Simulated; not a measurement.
**TaTiN: competing structures**

Computed with an electronic-structure code, DFT PBE, scalar-relativistic, plane waves, PAW. Settings: cutoff 420 eV, Γ-centred meshes spaced at most about 0.3 Å⁻¹, and about 0.25 Å⁻¹ or finer for metals (2π included), Gaussian smearing. No spin polarisation.

Energies over the elements count from the elements' standard structures at the same level (N₂ as a molecule), with no fitted energy shifts.

These are static total energies at zero pressure. Larger cells and other orderings weren't all tried, so the list isn't exhaustive. These runs have no spin–orbit coupling, which can matter for Ta.

Invented guesses were relaxed alike, and ends that match in structure were merged. ΔE counts from the first row. Coordination counts N atoms around Ta and Ti (those within 1.25 times the shortest such distance or 1.15 times the sum of covalent radii, 1.27 where that leaves under three; a plus sign parts nearer from farther groups; the shortest distance is added where it exceeds 1.18 times the sum of covalent radii). The ends were matched against large subsets of the Crystallography Open Database and the Materials Project, so a missing match doesn't prove that a structure is unreported.

```tsv
#	reached from	type and space group	atoms	Å³/atom	coordination	ΔE (meV/atom)	gap on mesh (eV)	in databases
1	HoCoC type (P4/mmm)	P4/mmm (No. 123)	3	13.1	Ta 4, Ti 2	0	0.00	no match
2	TbCoC type (P4_2/mmc)	P4_2/mmc (No. 131)	6	14.5	Ta 2, Ti 4	557	0.00	no match
3	random cell	P4/mmm (No. 123)	3	15.6	Ta 8 from 3.5 Å, Ti 4	978	0.00	no match
4	YZnSi type (P-6m2)	P-6m2 (No. 187)	3	16.4	Ta 3, Ti 6 from 3.1 Å	1020	0.00	no match
5	PrTiGe type (P4/nmm)	P4/nmm (No. 129)	6	13.2	Ta 4, Ti 1+4	1052	0.00	no match
6	MnAlPt type (P6_3/mmc)	P6_3/mmc (No. 194)	6	13.2	Ta 2+3, Ti 6 from 2.9 Å	1383	0.00	no match
```

The lowest: Space group P4/mmm (No. 123), tetragonal, a = 3.038 Å, c = 4.270 Å. Ti is surrounded by 2 N at 2.14 Å, 8 Ta at 3.03 Å and 4 Ti at 3.04 Å; Ta has 4 N at 2.15 Å, 8 Ti at 3.03 Å and 4 Ta at 3.04 Å; N has 2 Ti at 2.14 Å and 4 Ta at 2.15 Å. Its energy over the elements is −0.93 eV/atom. It lies below the elements, which doesn't yet make it stable against other compounds or structures. An observed structure of this formula, if there is one, may be missing.

```
CELL_PARAMETERS angstrom
3.03833 0.00000 0.00000
0.00000 3.03833 0.00000
0.00000 0.00000 4.27036
ATOMIC_POSITIONS crystal
Ti 0.50000 0.50000 0.50000
Ta 0.00000 0.00000 0.00000
N 0.50000 0.50000 0.00000
```

The second: Space group P4_2/mmc (No. 131), tetragonal, a = 3.897 Å, c = 5.723 Å. Ti has 4 N at 2.42 Å, 2 Ti at 2.86 Å and 8 Ta at 3.10 Å; Ta has 2 N at 1.95 Å, 2 Ta at 2.86 Å and 8 Ti at 3.10 Å; N is surrounded by 2 Ta at 1.95 Å and 4 Ti at 2.42 Å. Counting N atoms around Ta and Ti, the first has Ta 4, Ti 2 and the second has Ta 2, Ti 4. Cells relaxed within their symmetry can be saddle points.

```
CELL_PARAMETERS angstrom
3.89718 0.00000 0.00000
0.00000 3.89718 0.00000
0.00000 0.00000 5.72262
ATOMIC_POSITIONS crystal
Ti 0.00000 0.00000 0.75000
Ti 0.00000 0.00000 0.25000
Ta 0.50000 0.50000 0.00000
Ta 0.50000 0.50000 0.50000
N 0.50000 0.00000 0.50000
N 0.00000 0.50000 0.00000
```

Some candidate types were left out of the draw beforehand, so a known form may be missing.
